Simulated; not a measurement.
Cells of Hf relaxed with r2SCAN (plane waves to 500 eV, PAW, scalar-relativistic), each with a space-group label. One label is wrong.

**A**, labelled Ia-3d (No. 230)
```
CELL_PARAMETERS angstrom
      4.97350     0.00000     0.00000
     -2.48675     4.30717     0.00000
      0.00000     0.00000     3.08955
ATOMIC_POSITIONS crystal
  Hf 0.00000 0.00000 0.00000
  Hf 0.33333 0.66667 0.50000
  Hf 0.66667 0.33333 0.50000
```

**B**, labelled Im-3m (No. 229)
```xyz
1
Lattice="-1.7694 1.7694 1.7694 1.7694 -1.7694 1.7694 1.7694 1.7694 -1.7694" Properties=species:S:1:pos:R:3 pbc="T T T"
Hf     0.0000     0.0000     0.0000
```

**C**, labelled P6₃/mmc (No. 194)
```xyz
4
Lattice="3.1927 0.0000 0.0000 -1.5963 2.7649 0.0000 0.0000 0.0000 10.1981" Properties=species:S:1:pos:R:3 pbc="T T T"
Hf     0.0000     0.0000     0.0000
Hf     0.0000     0.0000     5.0991
Hf     0.0000     1.8433     2.5495
Hf     1.5963     0.9216     7.6486
```

**D**, labelled I4₁/amd (No. 141)
```xyz
2
Lattice="-2.7591 2.7591 1.5016 2.7591 -2.7591 1.5016 2.7591 2.7591 -1.5016" Properties=species:S:1:pos:R:3 pbc="T T T"
Hf     0.0000     2.7591     0.7508
Hf     0.0000     0.0000     0.0000
```

Q: Which label is wrong, and what should it be (tolerance 0.01 Å)?

A: A: its symmetry is P6/mmm (No. 191), hP3; a = b = 4.9735 Å, c = 3.0896 Å, α = β = 90.00°, γ = 120.00°.

Each run could gain symmetry but not lose that of its start, so entries can be saddle points. B is bcc (W type), the high-temperature phase of Hf, and A has the omega structure, which Hf takes under pressure; C (double hcp) and D (β-Sn type) are generated cells that were not matched to a known phase here.

No spin polarisation in the result.
